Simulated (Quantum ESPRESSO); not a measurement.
Zn6Mg2S8, a curve over one atom's position

Simulated, not a measurement. The program is pw.x of Quantum ESPRESSO 7.5 (plane-wave density functional theory). The cell is made up: 16 atoms on a doubled zincblende/diamond lattice, with randomly drawn elements, strain and displacements, not relaxed. PseudoDojo standard norm-conserving files (v0.5 for PBE, v0.4.1 for LDA and PBEsol) set the functional; there is no spin polarisation, spin-orbit coupling or dispersion term, and the masses in the input are unused placeholders.

Seven runs move atom 8 (Zn, counted in the order of the input) along x and keep all else fixed.

Input of the run at -0.0181:

```
&control calculation='scf', pseudo_dir='./dojo.nc.sr.pbe.v0_5.standard.upf', outdir='./o', disk_io='low', tprnfor=.true., tstress=.true. /
&system ibrav=0, nat=16, ntyp=3, nbnd=100, ecutwfc=84.00895049, nosym=.true., tot_charge=0,
 occupations='smearing', smearing='fd', degauss=0.0018374661
/
&electrons conv_thr=7.350e-09, electron_maxstep=60, /
ATOMIC_SPECIES
Mg 1.0 Mg.upf
S 1.0 S.upf
Zn 1.0 Zn.upf
CELL_PARAMETERS angstrom
5.5149 -0.0008 0.0543
-0.0008 5.509 0.0361
0.1086 0.0723 11.1113
ATOMIC_POSITIONS angstrom
Zn 0.0276 0.0077 -0.0008
Mg 0.0097 2.7761 2.7679
Zn 2.7699 -0.05 2.8147
Mg 2.7196 2.7651 0.0745
Zn 0.0446 0.1174 5.53
Zn 0.1065 2.8565 8.3416
Zn 2.8532 0.0928 8.3675
Zn 2.8143 2.8356 5.571
S 1.4258 1.3457 1.4005
S 1.4126 4.1853 4.256
S 4.2319 1.3716 4.2416
S 4.147 4.1332 1.5042
S 1.5439 1.3732 6.9172
S 1.5065 4.2161 9.7522
S 4.2455 1.4244 9.8069
S 4.2019 4.1674 7.1005
K_POINTS automatic
4 4 2 1 1 1
```

| shift of atom 8 along x (Å) | free energy less that of the input shown (eV) | Fx on atom 8 (eV/Å) | Fy on atom 8 (eV/Å) | Fz on atom 8 (eV/Å) | pressure (GPa) | iterations |
| --- | --- | --- | --- | --- | --- | --- |
| -0.0830 | 0.0296 | 0.621 | -0.109 | 0.248 | -0.14 | 12 |
| -0.0409 | 0.0080 | 0.407 | -0.096 | 0.244 | -0.18 | 12 |
| -0.0181 | 0.0000 | 0.290 | -0.089 | 0.243 | -0.20 | 12 |
| +0.0469 | -0.0081 | -0.040 | -0.069 | 0.245 | -0.23 | 11 |
| +0.0558 | -0.0076 | -0.086 | -0.066 | 0.245 | -0.23 | 12 |
| +0.0875 | -0.0023 | -0.245 | -0.057 | 0.247 | -0.23 | 12 |

Question: one run is left out of the table, at -0.0522. Estimate its Fx on atom 8 (eV/Å).

Answer: 0.465. The whole row:

```
shift of atom 8 along x (Å)  free energy less that of the input shown (eV)  Fx on atom 8 (eV/Å)  Fy on atom 8 (eV/Å)  Fz on atom 8 (eV/Å)  pressure (GPa)  iterations
                    -0.0522                                         0.0129                0.465               -0.099                0.245           -0.18          12
```

A cubic fit gives dFx/dx = -5.10 eV/Å² at zero shift. Across the table the free energy follows the integral of the force to within 0.2 meV. A rerun of one of the cells at a cutoff of 1437 eV and k mesh 6 x 6 x 4 moved values by no more than 0.004 eV in energy, 0.02 GPa in stress and 0.006 eV/Å in force.